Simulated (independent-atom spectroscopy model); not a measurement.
**Y₂MgSi₂: electron backscattering and penetration**

Material: Y₂MgSi₂, density 3.943 g/cm³ (from a DFT-relaxed cell). Monte Carlo simulation with 6000 electron tracks, free-atom Dirac elastic cross sections and the Joy-Luo stopping power; no straggling, secondaries or channelling.

Input settings:

```yaml
task: "sem"
elements: ["Y", "Mg", "Si"]
counts: [2, 1, 2]
density: 3.943   # g/cm^3
beam_energy: [2, 3, 50]   # keV
tilt: 0   # deg
```

Beam tilt 0° from the normal.

```
beam (keV)  backscatter coefficient  mean exit energy / beam energy  depth holding 99 % of tracks (nm)  median deposition depth (nm)  radius holding 90 % of exits (nm)
         2                     0.28                            0.69                                 63                            20                                 30
         3                     0.30                            0.69                                110                            36                                 56
        50                     0.30                            0.69                              11000                          3400                               6200
```

Run: 2.1 s of CPU time on 1 thread of Intel(R) Xeon(R) Processor @ 2.60GHz (shared host), peak memory 0.87 GiB.
